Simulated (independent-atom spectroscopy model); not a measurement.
Ion backscattering of AsO₂

Material: AsO₂, density 4.294 g/cm³ (from a DFT-relaxed cell). Simulated ion backscattering from a thin film (Rutherford cross sections with L'Ecuyer screening, mean atomic weights, no energy loss or resonances); ideal resolution, and atoms about as light as the ion give no peak.

Input settings:

```yaml
task: "rbs"
elements: ["As", "O"]
counts: [1, 2]
density: 4.294   # g/cm^3
ion: "He"
ion_energy: 1.5   # MeV
scattering_angle: 165   # deg
```

Conditions: 1.5 MeV ⁴He ions, scattering angle 165°.

| energy (keV) | assignment | relative intensity | kinematic factor | cross section (b/sr) |
| --- | --- | --- | --- | --- |
| 549 | O | 10.5 | 0.3659 | 0.134 |
| 1216 | As | 100.0 | 0.8104 | 2.56 |
